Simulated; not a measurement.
Data:

AlN:
```xyz
2
Lattice="0.0000 2.1849 2.1849 2.1849 0.0000 2.1849 2.1849 2.1849 0.0000" Properties=species:S:1:pos:R:3 pbc="T T T"
Al     0.0000     0.0000     0.0000
N      1.0925     1.0925     1.0925
```

This is the r²SCAN-relaxed structure.

Task: All from r²SCAN (plane waves, PAW), unless another level is named. Give the Bader charges.

Result: Al +2.48, N -2.48 e.

Space group F-43m (zinc blende). Symmetry was held in the r²SCAN relaxation.

Potentials: the later of the program's two PAW sets.
